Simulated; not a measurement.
CaF₂:
```cif
data_Ca2F4
_chemical_formula_sum 'Ca2 F4'
_space_group_name_H-M_alt 'P63/mmc'
_space_group_IT_number 194
_space_group_name_Hall '-P 6c 2c'
_cell_length_a 3.62058
_cell_length_b 3.62058
_cell_length_c 7.21808
_cell_angle_alpha 90.000
_cell_angle_beta 90.000
_cell_angle_gamma 120.000
loop_
_atom_site_label
_atom_site_type_symbol
_atom_site_symmetry_multiplicity
_atom_site_Wyckoff_symbol
_atom_site_fract_x
_atom_site_fract_y
_atom_site_fract_z
_atom_site_occupancy
Ca1 Ca 2 c 0.33333 0.66667 0.25000 1
F1 F 4 f 0.66667 0.33333 0.09252 1
```

Relaxed at zero pressure with plane-wave PAW PBEsol.

The volume is lowered by 6 % and shape and atoms relax at that volume. What pressure results, and how do the axes share the change?

5.3 GPa; a -2.5 %, b -2.5 %, c -1.2 %; the energy rises by 13 meV/atom.

The gap sampled on the k-mesh is 5.14 eV before. And after?

5.38 eV.

Give the new structure.


Space group P6₃/mmc (No. 194); a = 3.5318 Å, b = 3.5318 Å, c = 7.1305 Å, α = 90.00°, β = 90.00°, γ = 120.00°

```tsv
atom	site	symmetry	x	y	z
Ca	2c	-6m2	0.3333	0.6667	0.2500
F	4f	3m.	0.6667	0.3333	0.0922
```

The phase is kept; no other phase was compared at this pressure.

Space group P6_3/mmc. The start of the workflow was typed in or built on a structure type; neither database checked (COD, Materials Project) lists it. It is not the phase usual at ambient conditions (space group No. 225). Symmetry was held in the PBEsol relaxation; whether a distortion lowers the energy is not shown.

Potentials: the earlier of the program's two PAW sets. The files were generated under PBE; for other functionals the program regenerates the frozen cores, and for LDA and PBEsol the local potential too.
